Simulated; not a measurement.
Y2F2N:
```yaml
crystal:
  lattice:
    - [3.46342, 0.00000, 0.00000]
    - [-1.73171, 2.99941, 0.00000]
    - [0.00000, 0.00000, 37.00000]
  atoms:
    - { symbol: F, position: [0.33333, 0.66667, 0.43023] }
    - { symbol: Y, position: [0.66667, 0.33333, 0.46403] }
    - { symbol: N, position: [0.00000, 0.00000, 0.50000] }
    - { symbol: Y, position: [0.33333, 0.66667, 0.53597] }
    - { symbol: F, position: [0.66667, 0.33333, 0.56977] }
```
The layer is periodic in x and y and isolated along z.

Relaxed with PBE. Special points in fractions of this cell's reciprocal vectors: Γ (0.000, 0.000, 0.000); M (0.500, 0.000, 0.000); K (0.333, 0.333, 0.000).

Q: List the band energies nearest the Fermi level at these points for DFT-PBE with PAW potentials.

A: In eV from the Fermi level; about four levels below and three above (degenerate sets whole), none deeper than 8.9 eV; … stands for higher levels left out; points with the same levels are listed once.

| k | below | above |
|---|---|---|
| Γ | -7.30 -7.30 -4.54 -3.64 -3.64 | 1.03 1.32 1.32 |
| M | -4.59 -3.94 -3.69 -1.02 | 2.24 … |
| K | -7.10 -7.10 -4.37 -4.37 -3.95 | 1.23 1.66 1.66 |

Space group P-3m1 (M2XT2 MXene (fcc sites)-type). The layer was typed in or built on a layer type; whether it exists free-standing was not checked. Symmetry was held in the PBE relaxation; whether a distortion lowers the energy is not shown. The workflow began spin-polarised and lost its moments. Scalar-relativistic: spin–orbit coupling is off unless named, which matters more the heavier the elements.

Potentials: the later of the program's two PAW sets.
